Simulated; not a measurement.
## Calculated field gradients at the nuclei for Ca₂Sn₃O₈

The cell is a Materials Project structure (computed, not necessarily an observed phase), taken as it stands.

```
Ca Sn O
1.0
     5.69585   -3.18062    0.00000
     5.69585    3.18062    0.00000
    -1.88800    0.00000    4.99888
Ca Sn O
2 3 8
Cartesian
  6.9635 0.0000 3.2765
  2.5402 0.0000 1.7224
  -0.9440 0.0000 2.4994
  5.6958 1.5140 0.0000
  5.6958 -1.5140 0.0000
  4.3515 0.0000 0.2811
  5.1522 0.0000 4.7177
  10.0766 0.0000 0.4288
  -0.5729 0.0000 4.5701
  6.1836 -1.7773 1.9880
  6.1836 1.7773 1.9880
  3.3201 -1.7773 3.0109
  3.3201 1.7773 3.0109
```

Atom numbers follow the list; atoms alike are taken as one site, whose name carries the number of the first.

Method: Kohn–Sham DFT, PBE, plane waves and PAW, scalar-relativistic, 420 eV cutoff, Γ-centred 5×5×5 k-points, Fermi–Dirac smearing 0.02 eV.

C_Q = eQV_zz/h, which is 24.18 MHz for Q = 1 b and V_zz = 10²¹ V/m²; η = (V_xx − V_yy)/V_zz. Directions are in the Cartesian axes of the cell vectors above, for the atom listed; none is given where the gradient is under 0.02 or η is above 0.95.

```json
{"site": "Ca", "first atom": "1", "first shell": "6 O at 2.31–2.50 Å", "V_zz (10²¹ V/m²)": "-1.97", "η": "0.01", "direction of V_zz (x, y, z)": "1.00 0.00 0.07"}
{"site": "Sn3", "first atom": "3", "first shell": "6 O at 2.07–2.10 Å", "V_zz (10²¹ V/m²)": "8.48", "η": "0.76", "direction of V_zz (x, y, z)": "0.60 0.00 0.80"}
{"site": "Sn4", "first atom": "4", "first shell": "6 O at 2.04–2.17 Å", "V_zz (10²¹ V/m²)": "6.92", "η": "0.14", "direction of V_zz (x, y, z)": "0.98 0.00 -0.19"}
{"site": "O6", "first atom": "6", "first shell": "2 Sn at 2.04 Å, 1 Ca at 2.31 Å", "V_zz (10²¹ V/m²)": "-7.69", "η": "0.79", "direction of V_zz (x, y, z)": "0.25 0.00 0.97"}
{"site": "O8", "first atom": "8", "first shell": "3 Sn at 2.10–2.17 Å, 1 Ca at 2.48 Å", "V_zz (10²¹ V/m²)": "-4.62", "η": "0.24", "direction of V_zz (x, y, z)": "0.99 0.00 0.16"}
{"site": "O10", "first atom": "10", "first shell": "2 Sn at 2.06–2.07 Å, 2 Ca at 2.33–2.50 Å", "V_zz (10²¹ V/m²)": "-6.71", "η": "0.67", "direction of V_zz (x, y, z)": "-0.54 0.80 0.26"}
```

At this cell the principal stresses reach 5 GPa in size with PBE, which can matter for small gradients. The largest force is 0.4 eV/Å, so the atoms aren't at the calculated equilibrium and relaxing them would move these values. Without spin–orbit coupling (the program notes it for Sn) the gradients can shift by some per cent, and by up to a factor of two, as the program warns.

A run of the calculation behind this (13 atoms in its input) needed 43 s of wall time on one thread of Arm Neoverse V1. Command: `dft run input.yaml --threads 1 --pin off --max-ram 2560MiB --backend cpu --events-out ev --progress --plain --runs-dir out`. The host was shared, so the time is rough. The program was a development build.
